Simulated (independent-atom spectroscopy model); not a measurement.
X-ray reflectivity of SiO₂ / W / In₂O₃ / CaF₂ / MgO

Model calculation of the specular X-ray reflectivity by Parratt recursion with Névot-Croce roughness and Henke factors; no beam divergence or background; θ is the grazing angle of incidence, not 2θ. Photon energy 6930.3 eV; layers from the top.

```tsv
layer	density (g/cm³)	thickness (nm)	roughness of its top (nm)
SiO₂	1.92	2.88	0.93
W	17.73	26.3	0.27
In₂O₃	6.35	54.9	0.78
CaF₂	3.17	18.7	0.31
MgO	3.58	substrate	0.55
```

| θ (°) | log₁₀ R |
| --- | --- |
| 0.06 | -0.01 |
| 0.07 | -0.01 |
| 0.08 | -0.01 |
| 0.09 | -0.01 |
| 0.1 | -0.01 |
| 0.11 | -0.01 |
| 0.12 | -0.01 |
| 0.13 | -0.01 |
| 0.14 | -0.02 |
| 0.15 | -0.02 |
| 0.16 | -0.02 |
| 0.17 | -0.02 |
| 0.18 | -0.02 |
| 0.19 | -0.02 |
| 0.2 | -0.02 |
| 0.21 | -0.03 |
| 0.22 | -0.03 |
| 0.23 | -0.03 |
| 0.24 | -0.03 |
| 0.25 | -0.03 |
| 0.26 | -0.03 |
| 0.27 | -0.04 |
| 0.28 | -0.04 |
| 0.29 | -0.04 |
| 0.3 | -0.04 |
| 0.31 | -0.04 |
| 0.32 | -0.05 |
| 0.33 | -0.05 |
| 0.34 | -0.05 |
| 0.35 | -0.05 |
| 0.36 | -0.06 |
| 0.37 | -0.06 |
| 0.38 | -0.06 |
| 0.39 | -0.06 |
| 0.4 | -0.07 |
| 0.41 | -0.07 |
| 0.42 | -0.08 |
| 0.43 | -0.08 |
| 0.44 | -0.08 |
| 0.45 | -0.09 |
| 0.46 | -0.09 |
| 0.47 | -0.10 |
| 0.48 | -0.11 |
| 0.49 | -0.11 |
| 0.5 | -0.12 |
| 0.51 | -0.13 |
| 0.52 | -0.14 |
| 0.53 | -0.15 |
| 0.54 | -0.16 |
| 0.55 | -0.17 |
| 0.56 | -0.19 |
| 0.57 | -0.21 |
| 0.58 | -0.24 |
| 0.59 | -0.27 |
| 0.6 | -0.31 |
| 0.61 | -0.36 |
| 0.62 | -0.43 |
| 0.63 | -0.51 |
| 0.64 | -0.60 |
| 0.65 | -0.68 |

The reflectivity stays below one half from 0.6° on. Away from its ends the grid shows no minima deeper than 0.02 in log₁₀ R, and log₁₀ R is -0.7 at 0.65°.
